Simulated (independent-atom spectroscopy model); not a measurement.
X-ray reflectivity of ZnSe / CdTe / CaF₂ / SiO₂

Model calculation of the specular X-ray reflectivity by Parratt recursion with Névot-Croce roughness and Henke factors; no beam divergence or background; θ is the grazing angle of incidence, not 2θ. Photon energy 8047.8 eV; layers from the top.

```
layer  density (g/cm³)  thickness (nm)  roughness of its top (nm)
 ZnSe             4.81            25.5                       0.46
 CdTe             5.56            3.96                       0.25
 CaF₂             2.91            37.9                       0.17
 SiO₂              2.2       substrate                       0.14
```

(θ (°), log₁₀ R): (0.060, -0.01), (0.070, -0.01), (0.080, -0.01), (0.090, -0.01), (0.100, -0.01), (0.110, -0.01), (0.120, -0.01), (0.130, -0.01), (0.140, -0.01), (0.150, -0.02), (0.160, -0.02), (0.170, -0.02), (0.180, -0.02), (0.190, -0.02), (0.200, -0.02), (0.210, -0.03), (0.220, -0.03), (0.230, -0.03), (0.240, -0.04), (0.250, -0.04), (0.260, -0.05), (0.270, -0.07), (0.280, -0.09), (0.290, -0.13), (0.300, -0.23), (0.310, -0.44), (0.320, -0.84), (0.330, -1.48), (0.340, -1.13), (0.350, -0.85), (0.360, -0.82), (0.370, -0.91), (0.380, -1.05), (0.390, -1.21), (0.400, -1.42), (0.410, -1.82), (0.420, -2.52), (0.430, -2.15), (0.440, -1.69), (0.450, -1.51), (0.460, -1.48), (0.470, -1.51), (0.480, -1.55), (0.490, -1.58), (0.500, -1.65), (0.510, -1.81), (0.520, -2.12), (0.530, -2.69), (0.540, -3.25), (0.550, -2.66)

The reflectivity stays below one half from 0.31° on. Away from its ends the grid shows 3 minima deeper than 0.02 in log₁₀ R, and log₁₀ R is -2.7 at 0.55°.
